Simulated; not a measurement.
One stationary structure of Ru. Level of theory: PBE (plane waves to 420 eV, PAW, scalar-relativistic).

```xyz
2
Lattice="2.7220 0.0000 0.0000 -1.3610 2.3573 0.0000 0.0000 0.0000 4.2908" Properties=species:S:1:pos:R:3 pbc="T T T"
Ru     0.0000     1.5716     1.0727
Ru     1.3610     0.7858     3.2181
```

Determine the symmetry and give the standard cell with its independent sites.

Space group P6₃/mmc (No. 194); a = 2.7220 Å, b = 2.7220 Å, c = 4.2908 Å, α = 90.00°, β = 90.00°, γ = 120.00°

```
atom  site  symmetry       x       y       z
----  ----  --------  ------  ------  ------
Ru      2c      -6m2  0.3333  0.6667  0.2500
```

This is the hcp (Mg type).

Give the shortest distances between elements (the closest pairs, up to four, under 3.6 Å).

Ru–Ru 2.66 Å.

The volume per atom is 13.77 Å³ and the band gap is zero (metallic). The density of states at the Fermi level is about 0.84 states/eV/atom (0.05 eV Fermi–Dirac broadening, 20×20×11 k-mesh).

No spin polarisation in the result.

The run could not lose the symmetry of its start.

It was reached from a disturbed copy of a P6₃/mmc (No. 194) cell (AFLOW prototype A_hP4_194_f (as in C)), against which it lies -1.20 eV/atom.
